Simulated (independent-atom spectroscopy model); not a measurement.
**X-ray reflectivity of MgF₂ / In₂O₃ / GaP / Rh / MgO**

Calculated: specular X-ray reflectivity by Parratt recursion with Névot-Croce roughness and Henke factors; no beam divergence or background; θ is the grazing angle of incidence, not 2θ. Photon energy 10000 eV; layers from the top.

```tsv
layer	density (g/cm³)	thickness (nm)	roughness of its top (nm)
MgF₂	2.7	4.29	0.34
In₂O₃	6.68	16.8	0.96
GaP	4.1	6.6	0.78
Rh	11.13	14.6	0.55
MgO	3.58	substrate	0.87
```

(θ (°), log₁₀ R): (0.070, -0.01), (0.090, -0.01), (0.110, -0.01), (0.130, -0.01), (0.150, -0.02), (0.170, -0.02), (0.190, -0.03), (0.210, -0.04), (0.230, -0.05), (0.250, -0.08), (0.270, -0.18), (0.290, -0.90), (0.310, -0.23), (0.330, -0.40), (0.350, -0.63), (0.370, -0.52), (0.390, -0.63), (0.410, -1.15), (0.430, -2.07), (0.450, -1.88), (0.470, -1.63), (0.490, -1.61), (0.510, -1.69), (0.530, -1.77), (0.550, -1.97), (0.570, -2.53), (0.590, -4.96), (0.610, -3.34), (0.630, -4.29), (0.650, -2.92), (0.670, -2.28), (0.690, -2.15), (0.710, -2.35), (0.730, -2.84), (0.750, -2.83), (0.770, -2.60), (0.790, -2.65), (0.810, -2.84), (0.830, -2.90), (0.850, -2.99), (0.870, -3.39), (0.890, -3.47), (0.910, -2.97), (0.930, -2.80), (0.950, -2.94), (0.970, -3.41), (0.990, -4.65), (1.010, -4.60), (1.030, -4.19), (1.050, -3.99), (1.070, -3.73), (1.090, -3.70), (1.110, -4.02), (1.130, -4.49), (1.150, -3.96), (1.170, -3.69), (1.190, -3.75), (1.210, -4.10), (1.230, -4.83), (1.250, -4.98)

The reflectivity stays below one half from 0.33° on. Away from its ends the grid shows 9 minima deeper than 0.02 in log₁₀ R, and log₁₀ R is -5.0 at 1.25°.
